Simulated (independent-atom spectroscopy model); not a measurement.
Simulated ion backscattering from a thin film (Rutherford cross sections with L'Ecuyer screening, mean atomic weights, no energy loss or resonances); ideal resolution, and atoms about as light as the ion give no peak. Conditions: 2 MeV ⁴He ions, scattering angle 170°.

Q: Which composition gives this spectrum?

```
energy (keV)  relative intensity
        1105                35.3
        1700               100.0
```

In this model the signal per atom, relative to the largest, is 0.0883 for the peak at 1105, 1.00 for the peak at 1700.

A. AlTc₂
B. Al₁₂Tc
C. Al₆Tc
D. Al₄Tc

A: D. Assignments: 1105 Al, 1700 Tc. Intensity over signal per atom gives Al 35.3/0.0883 ≈ 400, Tc 100.0/1.00 ≈ 100, in the ratio 4 : 1.
